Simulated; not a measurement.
An input:

Input:
```yaml
crystal:
  lattice:
    - [3.8027380247, 0.0, 0.0]
    - [-1.9013690123, 3.2932677333, 0.0]
    - [0.0, 0.0, 6.2879574479]
  atoms:
    - { symbol: Si, position: [0.3333333333, 0.6666666667, 0.0630041956] }
    - { symbol: Si, position: [0.6666666667, 0.3333333333, 0.9369958044] }
    - { symbol: Si, position: [0.6666666667, 0.3333333333, 0.5630041956] }
    - { symbol: Si, position: [0.3333333333, 0.6666666667, 0.4369958044] }
kpoints:
  mp_grid: { grid: [8, 8, 5] }
basis: { xc_grid: 2 }
hamiltonian:
  xc: lda
  pseudopotentials: { kind: paw }
scf:
  occupations: { method: gaussian, width: 0.01 }
relax:
  f_tol: 0.002
  max_steps: 60
  cell: { stress_tol: 0.015 }
output: { eigenvalues: true }
```

How many symmetry operations and irreducible k-points will the run report?

24 operations, 30 of 320 k-points.

With a cutoff of 420 eV, how many plane waves at Γ?

1521.

It took around 5 core-seconds (rough) on shared server cores.

Space group P6_3/mmc. The first step of the workflow began from a Materials Project structure, measured or hypothetical; the Crystallography Open Database copy checked does not list it. It is not the phase usual at ambient conditions (space group No. 227). Symmetry was held in the LDA relaxation; whether a distortion lowers the energy is not shown.

Potentials: the later of the program's two PAW sets.

The program is a plane-wave DFT code.
